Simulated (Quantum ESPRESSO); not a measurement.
Field gradients of MgSe from a PBE PAW density (pw.x of a modified build of Quantum ESPRESSO, JTH datasets) with the all-electron reconstruction of Petrilli and co-workers. The input of pw.x:

```
&CONTROL
  calculation = 'scf'
  prefix = 'x'
  pseudo_dir = './pseudo'
  outdir = './out'
  tprnfor = .true.
/
&SYSTEM
  ibrav = 0
  nat = 2
  ntyp = 2
  ecutwfc = 40
  ecutrho = 160
  occupations = 'fixed'
  nbnd = 12
/
&ELECTRONS
  conv_thr = 1e-11
/
ATOMIC_SPECIES
Mg 24.305 Mg.GGA_PBE-JTH.UPF
Se 78.971 Se.GGA_PBE-JTH.UPF
CELL_PARAMETERS angstrom
   -0.000000000000     2.998619300000     2.954085350000
    2.954085350000     0.000000000000     2.954085350000
    2.954085350000     2.998619300000    -0.000000000000
ATOMIC_POSITIONS crystal
Mg     0.000000000000     0.000000000000     0.000000000000
Se     0.250000000000     0.250000000000     0.250000000000
K_POINTS automatic
7 7 7 0 0 0
```
The cell was made here from a computed Materials Project entry: strained by +1 % along the cube axis and by -0.5 % across it, atoms relaxed (PBE without dispersion, pw.x of Quantum ESPRESSO, symmetry kept). The parent is MgSe in F-43m; whether this form has been observed was not checked. Stability against distortions was not tested.

Vzz is the sum of three terms, each taken along its main axis: the smooth valence density, the ions (nucleus and frozen core) with the augmentation charges of all other spheres, and the all-electron minus smooth density in the atom's own sphere. The split hangs on the datasets.  Cores are frozen. Se had no test against all-electron runs.

```tsv
site	smooth valence density	ions and other spheres	own sphere	Vzz (a.u.)
Se (atom 2)	-0.001	0.002	?	?
```

Q: Fill in the missing entries.

A: 
- Se (atom 2), own sphere: 0.043
- Se (atom 2), Vzz (a.u.): 0.044
